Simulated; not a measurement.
Recipe of this trial structure of VI3: species swapped into a database cell of ReIr3 (P6_3/mmc, No. 194), with V on the Re sites and I on the Ir sites. The dimensions are guesses.

```yaml
crystal:
  lattice:
    - [7.49248, 0.00000, 0.00000]
    - [-3.74624, 6.48868, 0.00000]
    - [0.00000, 0.00000, 5.96134]
  atoms:
    - { symbol: V, position: [0.33333, 0.66667, 0.75000] }
    - { symbol: V, position: [0.66667, 0.33333, 0.25000] }
    - { symbol: I, position: [0.16696, 0.33393, 0.25000] }
    - { symbol: I, position: [0.66607, 0.83304, 0.25000] }
    - { symbol: I, position: [0.16696, 0.83304, 0.25000] }
    - { symbol: I, position: [0.83304, 0.66607, 0.75000] }
    - { symbol: I, position: [0.33393, 0.16696, 0.75000] }
    - { symbol: I, position: [0.83304, 0.16696, 0.75000] }
```

All numbers below come from DFT PBE, scalar-relativistic, plane waves, PAW. Cutoff 420 eV, Gaussian smearing, Γ-centred meshes. Cell and atoms relax first on a coarse mesh, the cell is then made exact in the group found at 0.06 to 0.08 Å, and last on a converged mesh; the steps can't lower the symmetry of their start. Collinear spin, starting moments V 2.0 (×2) μB.

A guess keeps its type if space group and coordination stay and the shape of the cell changes little (axis ratios within about 15 %, angles within 6°); the volume may change.

Question: Will the relaxed cell still be of the starting type?

Answer: It doesn't keep its type. The symmetry stays P6_3/mmc (No. 194). The volume per atom grows by 40.1 %, from 36.2 to 50.8 Å³. The shortest distance goes from 3.68 Å (V–I) to 2.79 Å (V–I). The ratio c/a of the conventional cell changes by a factor of 0.41. Counting neighbours within 15 % of an atom's shortest distance, the start has I 12, V 12 and the end I 2, V 6. In detail, at the end around V lie 6 I at 2.79 Å and 2 V at 3.67 Å; around I lie 2 V at 2.79 Å and 4 I at 3.63–3.67 Å.

```
V I
1.0
    11.30586    0.00000    0.00000
    -5.65293    9.79116    0.00000
     0.00000    0.00000    3.66782
V I
2 6
Direct
  0.33333 0.66667 0.75000
  0.66667 0.33333 0.25000
  0.22621 0.45242 0.25000
  0.54758 0.77379 0.25000
  0.22621 0.77379 0.25000
  0.77379 0.54758 0.75000
  0.45242 0.22621 0.75000
  0.77379 0.22621 0.75000
```

The last run used collinear spin, a 3×3×8 mesh (in the run's order of axes) for its 8-atom cell and Gaussian smearing of 0.10 eV. No dispersion correction is applied, so the spacing and binding between layers, chains or molecules are poorly described. Spin–orbit coupling, which can matter for I, is left out. No Hubbard U is applied to the 3d shell of V. The magnetic state reached may not be the lowest. A structure relaxed within its symmetry needn't be a true minimum.

Cost: 3 of the runs behind this (inputs of 8 atoms; 1 unconverged or failed) lasted 42 s to 5.4 min of wall time each, on 1 to 4 threads of Intel Xeon Platinum 8375C (Ice Lake). Launch command of the longest: `dft run input.yaml --threads 4 --pin off --max-ram 10240MiB --backend cpu --events-out ev --progress --plain --runs-dir out`. The hosts were shared, and the program was a development build.
